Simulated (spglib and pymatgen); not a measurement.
Space group Fm-3m (No. 225); a = b = c = 5.8259 Å, α = β = γ = 90.00°

```
atom  site  symmetry       x       y       z
----  ----  --------  ------  ------  ------
Y       4a      m-3m  0.0000  0.0000  0.0000
As      4b      m-3m  0.5000  0.5000  0.5000
```

**Question.** Decompose the zone-centre vibrations into irreducible representations and say which are IR or Raman active.

**Answer.** Point group m-3m, 2 atoms in the primitive cell, 6 modes. Γ = 2T1u. Acoustic: T1u. IR active: T1u. Raman active: none. Silent: none. (Labels as in phonopy's character tables, standard setting.)

Structure: Materials Project mp-933, relaxed with DFT. (spglib and pymatgen; tolerance 0.01 Å.)
